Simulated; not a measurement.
Given:

GaP:
```xyz
4
Lattice="3.8329 0.0000 0.0000 -1.9165 3.3194 0.0000 0.0000 0.0000 6.3185" Properties=species:S:1:pos:R:3 pbc="T T T"
Ga     1.9165     1.1065     3.1597
Ga     0.0000     2.2129     0.0004
P      1.9165     1.1065     5.5220
P      0.0000     2.2129     2.3627
```

This is the PBEsol-relaxed structure. x, y and z are the axes in which the lattice vectors are written.

Question: All from PBEsol in a plane-wave PAW code, unless another level is named. Predict the electron effective mass.

Answer: 0.12, 0.12, 1.2 mₑ (principal values).

Question: Next, the HSE06 gap on the PBEsol cell?

Answer: 2.19 eV.

Question: Give the hole effective mass, band 1 of 2 at the edge.

Answer: 0.94 along x, 0.89 along z (mₑ).

Question: What about the valence-band maximum?

Answer: at Γ.

Space group P6_3mc (wurtzite). The first step of the workflow began from a Materials Project structure, measured or hypothetical; the Crystallography Open Database copy checked does not list it. It is not the phase usual at ambient conditions (space group No. 216). Symmetry was held in the PBEsol relaxation; its stability against distortions is not shown here. Spin–orbit coupling is left out wherever it is not named.

Potentials: the later of the program's two PAW sets.
